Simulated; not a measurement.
Values for one crystal, relaxed and computed with DFT-PBEsol with PAW potentials; other levels are named.

| Item | Value |
|---|---|
| Volume per atom | 5.86 Å³ |
| Band gap | 4.29 eV (indirect) |
| Debye temperature from the elastic constants | 1900 K |
| Valence-band maximum | at Γ |
| Poisson's ratio | 0.12 |
| Smallest direct gap on the standard path | 8.80 eV |
| HSE06 gap on the PBEsol cell | 5.79 eV |

Task: Which compound is it?
A. CaF2, Pnma (Ca on 4c, F on 4c, F on 4c)
B. SiC, zinc blende
C. SiO2, Pbcn (Si on 4c, O on 8d)
D. BN, zinc blende

Result: D, BN, zinc blende

Space group F-43m (zinc blende). Symmetry was held in the PBEsol relaxation.

Potentials: the earlier of the program's two PAW sets. The files were generated under PBE; for other functionals the program regenerates the frozen cores, and for LDA and PBEsol the local potential too.
